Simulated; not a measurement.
EuPAu:
```yaml
crystal:
  lattice:
    - [4.29539, 0.00000, 0.00000]
    - [-2.14769, 3.71991, 0.00000]
    - [0.00000, 0.00000, 8.27360]
  atoms:
    - { symbol: P, position: [0.33333, 0.66667, 0.25000], spin: -0.1 }
    - { symbol: P, position: [0.66667, 0.33333, 0.75000], spin: -0.1 }
    - { symbol: Eu, position: [0.00000, 0.00000, 0.00000], spin: 7.1 }
    - { symbol: Eu, position: [0.00000, 0.00000, 0.50000], spin: 7.1 }
    - { symbol: Au, position: [0.33333, 0.66667, 0.75000] }
    - { symbol: Au, position: [0.66667, 0.33333, 0.25000] }
```

Relaxed with r²SCAN. Special points in fractions of this cell's reciprocal vectors: Γ (0.000, 0.000, 0.000); M (0.500, 0.000, 0.000); K (0.333, 0.333, 0.000); A (0.000, 0.000, 0.500); L (0.500, 0.000, 0.500); H (0.333, 0.333, 0.500).

**Question.** List the band energies nearest the Fermi level at these points for plane-wave PAW r²SCAN.

**Answer.** In eV from the Fermi level; about four levels below and three above (degenerate sets whole), none deeper than 8.9 eV; points with the same levels are listed once.

| k | below | above |
|---|---|---|
| Γ ↑ | -0.29 -0.29 -0.28 -0.28 -0.07 | 0.54 0.86 0.86 |
| M ↑ | -0.27 -0.24 -0.18 -0.13 | 0.27 2.76 3.31 |
| K ↑ | -0.30 -0.30 -0.28 -0.24 -0.21 | 0.94 0.94 2.24 2.24 |
| A ↑ | -0.30 -0.30 -0.30 -0.30 -0.27 -0.27 | 0.15 0.15 0.15 0.15 |
| L ↑ | -0.22 -0.22 -0.21 -0.21 | 0.08 0.08 2.00 2.00 |
| H ↑ | -0.26 -0.26 -0.23 -0.23 | 0.27 0.27 3.11 3.11 |
| Γ ↓ | -2.10 -0.56 -0.56 -0.11 | 0.07 0.30 0.30 |
| M ↓ | -3.01 -2.23 -1.92 -1.80 | 0.27 0.68 2.75 |
| K ↓ | -4.63 -4.63 -3.44 -1.76 -1.76 | 1.43 1.43 2.55 2.55 |
| A ↓ | -0.17 -0.17 -0.17 -0.17 | 0.08 0.08 2.75 2.75 |
| L ↓ | -2.63 -2.63 -1.69 -1.69 | 0.57 0.57 2.15 2.15 |
| H ↓ | -4.05 -4.05 -1.55 -1.55 | 0.82 0.82 3.14 3.14 |

Space group P6_3/mmc. The workflow started from an entry of the Crystallography Open Database (COD). Whether it is the stable phase at ambient conditions was not checked. Symmetry was held in the r²SCAN relaxation; its stability against distortions is not shown here. Magnetic state: ferromagnetic, not a proven ground state. The 4f shell is in the valence, and the state reached may lie above the lowest one. Other orbital occupations within this spin state were not tried. No Hubbard U is applied. Spin–orbit coupling is left out wherever it is not named.

Potentials: the later of the program's two PAW sets.
